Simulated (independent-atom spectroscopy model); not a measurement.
# Angle-resolved photoemission from 0.67 nm InSb on Si

Calculated: angle-resolved photoelectron peak ratio of a uniform film on a substrate, with effective attenuation lengths from TPP-2M inelastic mean free paths (nominal band gaps) corrected for elastic scattering by the single-scattering albedo, Dirac-Hartree-Slater cross sections, magic-angle geometry in the dipole approximation. Angles are from the surface normal. Film InSb (5.37 g/cm³) on Si (2.33 g/cm³), photon energy 1486.7 eV, peaks Sb 3d5/2 (film) and Si 2s (substrate).

Attenuation lengths: 1.98 nm for the film peak in the film, 2.62 nm for the substrate peak in the film and 2.75 nm in the substrate.

The ratio is R = R∞·[1 − exp(−d/(L_f cos θ))]/exp(−d/(L_s cos θ)), with L_f and L_s the first two lengths and R∞ = 3.309 the ratio of the bulk signals, which holds the third.

```
emission angle (°)  film/substrate ratio
                 0                  1.23
                10                  1.25
                20                  1.32
                30                  1.44
                40                  1.65
                45                  1.81
                50                  2.02
                55                  2.31
```
